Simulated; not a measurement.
GaSb:
```cif
data_Ga4Sb4
_chemical_formula_sum 'Sb4 Ga4'
_space_group_name_H-M_alt 'Fm-3m'
_space_group_IT_number 225
_space_group_name_Hall '-F 4 2 3'
_cell_length_a 5.69611
_cell_length_b 5.69611
_cell_length_c 5.69611
_cell_angle_alpha 90.000
_cell_angle_beta 90.000
_cell_angle_gamma 90.000
loop_
_atom_site_label
_atom_site_type_symbol
_atom_site_symmetry_multiplicity
_atom_site_Wyckoff_symbol
_atom_site_fract_x
_atom_site_fract_y
_atom_site_fract_z
_atom_site_occupancy
Sb1 Sb 4 a 0.00000 0.00000 0.00000 1
Ga1 Ga 4 b 0.50000 0.50000 0.50000 1
```
(The calculation used a cell of 2 atoms; values per cell refer to that cell.)

Relaxed with PBEsol.

Task: Decompose the optical modes at the zone centre into irreducible representations, and say which are infrared and Raman allowed.

Result: Point group m-3m: Γ_opt = T1u. Infrared: T1u. Raman: none.

Task: Assign frequencies (DFPT, plane-wave PAW PBEsol).

Result: T1u 121 cm⁻¹.

The start of the workflow was typed in or built on a structure type; neither database checked (COD, Materials Project) lists it. It is not the phase usual at ambient conditions (space group No. 216). The PBEsol relaxation kept the symmetry of its start; of distortions, only those at the zone centre were tested. As this level gives no gap, phonon frequencies hold no LO–TO term and depend on the k-mesh and smearing (Fermi–Dirac, 0.1 eV here). Spin–orbit coupling is left out wherever it is not named.

Potentials: the earlier of the program's two PAW sets. The files were generated under PBE; for other functionals the program regenerates the frozen cores, and for LDA and PBEsol the local potential too.
